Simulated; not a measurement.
Each is relaxed and computed with DFT-PBEsol with PAW potentials. Which is the only metal?
A. InGaN2, P3m1 (In on 1a, Ga on 1c, N on 1c, N on 1a)
B. Gd2O3, P-3m1 (Gd on 2d, O on 1b, O on 2d)
C. SrGa2H2, P-3m1 (Ga on 2d, H on 2d, Sr on 1a)
D. CuH, P6_3mc (Cu on 2b, H on 2b)

C, SrGa2H2, P-3m1 (Ga on 2d, H on 2d, Sr on 1a). SrGa2H2: metal; CuH: gap 0.56 eV (indirect); InGaN2: gap 0.31 eV (direct); Gd2O3: gap 3.31 eV (direct). Caveat: open 4f shells can settle in a state that is not the lowest. Spin orders computed, not proven ground states: Gd2O3, P-3m1 (Gd on 2d, O on 1b, O on 2d) antiferromagnetic. Standing as an ambient phase not checked: SrGa2H2, P-3m1 (Ga on 2d, H on 2d, Sr on 1a); CuH, P6_3mc (Cu on 2b, H on 2b); InGaN2, P3m1 (In on 1a, Ga on 1c, N on 1c, N on 1a); Gd2O3, P-3m1 (Gd on 2d, O on 1b, O on 2d). Perhaps ordered models of mixed-site phases: InGaN2, P3m1 (In on 1a, Ga on 1c, N on 1c, N on 1a). All cells were relaxed under the symmetry of their starts (and spin orders); stability against distortions was not tested throughout. Rows with no word on spin ran without spin polarisation. No Hubbard U is applied. Spin–orbit coupling is left out wherever it is not named.

Potentials: the later of the program's two PAW sets.
